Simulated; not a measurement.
Input file for the program:

Input:
```yaml
crystal:
  lattice:
    - [4.9144934487, 0.0, 0.0]
    - [0.0, 4.9144934487, 0.0]
    - [0.0, 0.0, 4.9144934487]
  atoms:
    - { symbol: Al, position: [0.5, 0.5, 0.5] }
    - { symbol: Si, position: [0.0, 0.0, 0.0] }
    - { symbol: Mo, position: [0.0, 0.5, 0.752020597] }
    - { symbol: Mo, position: [0.0, 0.5, 0.247979403] }
    - { symbol: Mo, position: [0.752020597, 0.0, 0.5] }
    - { symbol: Mo, position: [0.247979403, 0.0, 0.5] }
    - { symbol: Mo, position: [0.5, 0.752020597, 0.0] }
    - { symbol: Mo, position: [0.5, 0.247979403, 0.0] }
kpoints:
  mp_grid: { grid: [8, 8, 8] }
  band_path:
    path:
      - [[0.0, 0.0, 0.0], [0.0, 0.5, 0.0], [0.5, 0.5, 0.0], [0.0, 0.0, 0.0], [0.5, 0.5, 0.5], [0.0, 0.5, 0.0]]  # Γ-X-M-Γ-R-X
      - [[0.5, 0.5, 0.5], [0.5, 0.5, 0.0], [0.5, 0.0, 0.0]]  # R-M-X_1
    npoints: 16
hamiltonian:
  xc: r2scan
  pseudopotentials: { kind: paw }
scf:
  n_extra_bands: 16
  convergence: { dr2_threshold: 0.0000000001 }
  occupations: { method: gaussian, width: 0.05 }
checkpoint: { write: metal.run }
output:
  forces: true
  stress: true
  eigenvalues: true
  cutoff_correction: 700 eV
  dos:
    e_range: [-15.0, 12.0]
    de: 0.05
    nscf_kmesh: { grid: [13, 13, 13] }
    projected: { site_lists: { cell: [Al, Mo, Si] } }
```

Output (shortened):

```
Pseudopotential: Al, paw, valence charge 3
Pseudopotential: Si, paw, valence charge 4
Pseudopotential: Mo, paw, valence charge 14
Functional definition: r2SCAN
Crystal: 8 atoms, lattice volume = 118.696 Å³
Basis set: ecut = 500 eV, 2969 PW (Γ), exchange–correlation on 144×144×144 points (64 copies of the dense FFT grid, shifted against one another)
Bands: 62, of which v1, the nominal top of the filled ones, is band 46 counted from 1 (45 counted from 0)
Symmetry: 24 space group operations
Space group: Pm-3 (ITA 200), of the structure as read, at distance tolerance 4.9e-5 Å
k-points: 45 of 512
SCF iter   1: F=—  HF=-30987.425483 eV  |F-HF|=—  |Δ(HF+E_count)|=         —  Δρ=9.88e-3  dr2=7.99e-2  dr2_τ=1.12e-1  ethr=1.77e-3  ⟨swp⟩=5.5  Hψ=10304  notcnv=0  defer=72
preconditioner: auto → Kerker (q_TF=auto, 2.610 Å⁻¹)
SCF iter   2: F=—  HF=-30987.456195 eV  |F-HF|=—  |Δ(HF+E_count)|=   3.07e-2  Δρ=5.28e-3  dr2=1.92e-2  dr2_τ=9.47e-4  ethr=8.78e-5  ⟨swp⟩=2.0  Hψ=4508  notcnv=0  defer=442
SCF iter   3: F=—  HF=-30987.455708 eV  |F-HF|=—  |Δ(HF+E_count)|=   4.87e-4  Δρ=8.65e-4  dr2=6.03e-4  dr2_τ=1.76e-5  ethr=2.12e-5  ⟨swp⟩=2.3  Hψ=4447  notcnv=0  defer=442
SCF iter   4: F=—  HF=-30987.455898 eV  |F-HF|=—  |Δ(HF+E_count)|=   1.90e-4  Δρ=1.87e-4  dr2=3.58e-5  dr2_τ=1.40e-6  ethr=6.62e-7  ⟨swp⟩=2.0  Hψ=3317  notcnv=0  defer=442
SCF iter   5: F=—  HF=-30987.455912 eV  |F-HF|=—  |Δ(HF+E_count)|=   1.42e-5  Δρ=2.94e-5  dr2=9.87e-7  dr2_τ=4.22e-8  ethr=3.93e-8  ⟨swp⟩=2.0  Hψ=3322  notcnv=0  defer=442
SCF iter   6: F=—  HF=-30987.455909 eV  |F-HF|=—  |Δ(HF+E_count)|=   3.28e-6  Δρ=5.95e-6  dr2=7.26e-8  dr2_τ=3.65e-9  ethr=1.08e-9  ⟨swp⟩=2.2  Hψ=3526  notcnv=0  defer=442
SCF iter   7: F=—  HF=-30987.455909 eV  |F-HF|=—  |Δ(HF+E_count)|=   1.67e-8  Δρ=1.67e-6  dr2=5.48e-9  dr2_τ=1.55e-10  ethr=7.98e-11  ⟨swp⟩=2.0  Hψ=3255  notcnv=0  defer=442
SCF iter   8: F=-30987.455909 eV  HF=-30987.455909 eV  |F-HF|=1.46e-11  |Δ(HF+E_count)|=   1.54e-9  Δρ=2.96e-7  dr2=8.19e-11  dr2_τ=6.43e-12  ethr=1.00e-12  ⟨swp⟩=8.5  Hψ=13534  notcnv=0
SCF 1 converged in 8 iterations: F = -30987.455909 eV  dr2 = 8.19e-11
NSCF: frozen V_eff on 114 k-points
NSCF: frozen V_eff on 119 k-points
SCF converged after 8 iterations
Free energy (F): -30987.455909 eV
Harris-Foulkes:  -30987.455909 eV  (|F-HF|=1.46e-11)
Internal energy: -30987.449266 eV  (E = F + TS)
E sigma→0 (E₀):  -30987.452587 eV
Entropy (-TS):   -0.006643 eV (-0.830 meV/atom)
Estimated correction to a cutoff of 700 eV: -0.017239 eV
Fermi energy:    18.971620 eV
--- Per-component energies (eV) ---
  E_band       = -482.073329
  E_kinetic    = 2717.609727
  E_local      = -5667.351845  (includes V_loc(G=0)·N_el)
  E_nonlocal   = 890.540396
  E_hartree    = 1986.767038
  E_xc         = -1164.272269
  E_vxc        = -1626.498023  (∫ρ·V_xc dr)
  E_paw        = -20297.974041  (= ΣΔE_a)
  E_vpaw       = -875.725506  (= ΣTr[D̂ρ^β])
  E_aug_tail   = 0.000011  (compensation charges beyond the density's cutoff)
  E_vtau       = 105.817820  (kinetic-family band-sum trace: ∫τ·v_τ [+ j·A + Jᵃ·Aᵃ] dr)
  E_ewald      = -9451.304520
  E_core_change = -1.463763  (= ΣΔE_core)
  E_smearing   = -0.006643  (= −TS)
  E_closure    =  0.000000  (closes the sum)
  Σ components = -30987.455909   (vs F -30987.455909, Δ=0.00e0)
  [band-id]    e_kinetic+e_local+e_nonlocal+2·e_hartree+e_vxc+e_vpaw+e_augmentation_tail+e_vtau = -482.073344   (vs E_band -482.073329, Δ=-1.54e-5)
--- Forces (eV/Å), atoms counted from 1 ---
  atom   1  Al     0.00000000     0.00000000     0.00000000
  atom   2  Si     0.00000000     0.00000000     0.00000000
  atom   3  Mo     0.00000000     0.00000000     0.00055330
  atom   4  Mo     0.00000000     0.00000000    -0.00055330
  atom   5  Mo     0.00055330     0.00000000     0.00000000
  atom   6  Mo    -0.00055330     0.00000000     0.00000000
  atom   7  Mo     0.00000000     0.00055330     0.00000000
  atom   8  Mo     0.00000000    -0.00055330     0.00000000
  max |Σ_I F_I| component: 2.32e-17 eV/Å
--- Stress (GPa, compression-positive) ---
        0.001831       0.000000       0.000000
        0.000000       0.001831       0.000000
        0.000000       0.000000       0.001831
  P = ⅓ Tr σ = 0.0018 GPa (0.018 kbar)
--- Band table (eV; the first three rows and the last of 45) ---
  k-point 0: bands = ["-44.1197", "-44.0002", "-44.0002", "-43.6594", "-43.6594", "-43.6594", "-18.6428", "-18.6428", "-18.4338", "-17.6041", "-17.6041", "-17.6041", "-17.1006", "-17.1006", "-17.1006", "-17.0678", "-17.0678", "-17.0678", "-16.9372", …
  k-point 1: bands = ["-44.1124", "-44.0037", "-43.9907", "-43.6739", "-43.6594", "-43.6594", "-18.6398", "-18.5995", "-18.4039", "-17.6030", "-17.5999", "-17.5807", "-17.1404", "-17.1270", "-17.0948", "-17.0867", "-17.0339", "-17.0272", "-16.9460", …
  k-point 2: bands = ["-44.0937", "-44.0136", "-43.9610", "-43.7147", "-43.6594", "-43.6594", "-18.6306", "-18.5628", "-18.2269", "-17.6011", "-17.5898", "-17.5164", "-17.1824", "-17.1490", "-17.1407", "-17.0787", "-16.9913", "-16.9901", "-16.9688", …
  k-point 44: bands = ["-43.8692", "-43.8692", "-43.8692", "-43.8372", "-43.8372", "-43.8372", "-17.5822", "-17.5822", "-17.5822", "-17.5425", "-17.4706", "-17.4561", "-17.4561", "-17.4561", "-17.1250", "-17.1250", "-17.1250", "-17.0804", "-17.0804", …
```

Cost: around 2.8 core-minutes (rough) on shared cores.

The workflow started from a Materials Project entry (that database holds measured and hypothetical structures alike); the Crystallography Open Database copy checked does not list it. With Al and Si taken as one species the cell has the higher symmetry Pm-3n, so it may be an ordered model of a mixed-site phase. Its standing as an ambient phase is unchecked. The cell was relaxed with r²SCAN under the symmetry of its start; its stability against distortions is not shown here. The run is not spin-polarised. Spin–orbit coupling is left out wherever it is not named.

Potentials: the later of the program's two PAW sets.

The program is a plane-wave DFT code.
